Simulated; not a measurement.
The relaxed structure here is a generated cell of TiB2: the first start was made by placing the elements on the sites of a structure type, and the end was not matched to a known phase here, so it may be hypothetical. Known forms of TiB2 include space group No. 191.

One stationary structure of TiB₂. Method: r2SCAN (plane waves to 500 eV, PAW, scalar-relativistic).

```
CELL_PARAMETERS angstrom
     -1.61018     1.61018     2.98498
      1.61018    -1.61018     2.98498
      1.61018     1.61018    -2.98498
ATOMIC_POSITIONS crystal
  Ti 0.00000 0.00000 0.00000
  B  0.36916 0.36916 0.00000
  B  0.63084 0.63084 0.00000
```

Task: Find the space group and the Wyckoff positions (tolerance 0.01 Å).

Result: Space group I4/mmm (No. 139); a = 3.2204 Å, b = 3.2204 Å, c = 5.9700 Å, α = 90.00°, β = 90.00°, γ = 90.00°

| atom | site | symmetry | x | y | z |
|---|---|---|---|---|---|
| Ti | 2a | 4/mmm | 0.0000 | 0.0000 | 0.0000 |
| B | 4e | 4mm | 0.0000 | 0.0000 | 0.3692 |

Task: Give the shortest distances between elements (the closest pairs, up to four, under 3.6 Å).

Result: B–B 1.56 Å; B–Ti 2.20 Å; Ti–Ti 3.22 Å.

- Volume per atom = 10.32 Å³
- Density = 3.73 g/cm³
- Band gap = no gap (metallic)
- Density of states at the Fermi level = about 0.38 states/eV/atom (0.05 eV Fermi–Dirac broadening, 20×20×20 k-mesh)

No spin polarisation in the result.

The run could not lose the symmetry of its start: the end is stationary, and may be a saddle point rather than a minimum.
